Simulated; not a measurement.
W$_{2}$C:
```cif
data_CW2
_chemical_formula_sum 'C1 W2'
_space_group_name_H-M_alt 'P-3m1'
_space_group_IT_number 164
_space_group_name_Hall '-P 3 2"'
_cell_length_a 3.03446
_cell_length_b 3.03446
_cell_length_c 4.64353
_cell_angle_alpha 90.000
_cell_angle_beta 90.000
_cell_angle_gamma 120.000
loop_
_atom_site_label
_atom_site_type_symbol
_atom_site_symmetry_multiplicity
_atom_site_Wyckoff_symbol
_atom_site_fract_x
_atom_site_fract_y
_atom_site_fract_z
_atom_site_occupancy
C1 C 1 a 0.00000 0.00000 0.00000 1
W1 W 2 d 0.33333 0.66667 0.25380 1
```

Relaxed at zero pressure with PBEsol (plane waves, PAW).

Task: The volume is raised by 9 % and shape and atoms relax at that volume. What pressure results, and how do the axes share the change?

Result: -23.6 GPa; a 3.2 %, b 3.2 %, c 2.3 %; the energy rises by 89 meV/atom.

Task: Give the new structure.

Result: 
Space group P-3m1 (No. 164); a = 3.1322 Å, b = 3.1322 Å, c = 4.7504 Å, α = 90.00°, β = 90.00°, γ = 120.00°

| atom | site | symmetry | x | y | z |
|---|---|---|---|---|---|
| C | 1a | -3m. | 0.0000 | 0.0000 | 0.0000 |
| W | 2d | 3m. | 0.3333 | 0.6667 | 0.2478 |

The phase is kept; no other phase was compared at this pressure.

The cell was relaxed with PBEsol under the symmetry of its start. The run is not spin-polarised. Spin–orbit coupling is left out wherever it is not named.

Potentials: the later of the program's two PAW sets.
